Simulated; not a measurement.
RbBr (rock salt, Fm-3m) under volume change, DFT-PBE with PAW potentials, scaled uniformly.

```
V (Å³/atom)  E − E(relaxed) (meV/atom)  P (GPa)  gap on the k-mesh (eV)
-----------  -------------------------  -------  ----------------------
39.316                            15.6     1.41                    4.43
40.612                             6.5     0.85                    4.34
41.908                             1.5     0.39                    4.26
43.204                             0.0     0.00                    4.19
44.500                             1.4    -0.33                    4.12
45.796                             5.1    -0.60                    4.06
47.092                            10.9    -0.83                    4.00
```

Task: What does a third-order Birch–Murnaghan fit give for V₀, B₀ and B′?

Result: V₀ = 43.20 Å³/atom, B₀ = 11.9 GPa, B′ = 4.9.

Task: How does the gap respond to pressure near equilibrium?

Result: dE_g/d ln V ≈ -2.4 eV, so dE_g/dP = −(dE_g/d ln V)/B₀ ≈ 200 meV/GPa (for the gap sampled on this mesh).

The cell was relaxed with PBE under the symmetry of its start; phonons on a q-mesh show no instability. Scalar-relativistic: spin–orbit coupling is off unless named, which matters more the heavier the elements.

Potentials: the later of the program's two PAW sets.
